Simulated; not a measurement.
Ba:
```
Ba
1.0
    0.00000     3.54579     3.55010
    2.51367     0.00000     3.55010
    2.51367     3.54579     0.00000
Ba
1
Direct
  0.50000   0.50000   0.50000
```

Relaxed with PBE. Special points in fractions of this cell's reciprocal vectors: Γ (0.000, 0.000, 0.000); Y (0.500, 0.000, 0.500); C0 (0.500, 0.250, 0.750); A0 (0.500, 0.750, 0.250); Z (0.500, 0.500, 0.000); B0 (0.998, 0.500, 0.498); D0 (0.002, 0.500, 0.502); T (0.000, 0.500, 0.500); G0 (0.002, 0.502, 0.500); H0 (0.998, 0.498, 0.500); L (0.500, 0.500, 0.500).

Q: List the band energies nearest the Fermi level at these points for plane-wave PAW PBE.

A: In eV from the Fermi level; about four levels below and three above (degenerate sets whole), none deeper than 8.9 eV; points with the same levels are listed once.

```json
[
 {"k": "Γ", "below": "-2.73", "above": "1.83 1.84 1.85"},
 {"k": "Y", "below": "-0.87", "above": "0.70 1.23 3.21"},
 {"k": "C0", "below": "–", "above": "0.52 0.53 0.53"},
 {"k": "Z", "below": "-0.88", "above": "0.70 1.23 3.21"},
 {"k": "B0", "below": "-0.53 -0.53", "above": "4.00 4.02 4.02"},
 {"k": "L", "below": "-0.88", "above": "0.71 1.22 3.19"}
]
```

Space group I4/mmm (nearly bcc (W type)). The cell lies within 0.08 Å of space group Im-3m (bcc (W type)), so the lower symmetry may be a remainder of the relaxation. The cell was relaxed with PBE under the symmetry of its start. Point labels and valley counts follow the cell and symmetry of the run, lower than the named group. Spin–orbit coupling is left out wherever it is not named.

Potentials: the earlier of the program's two PAW sets.
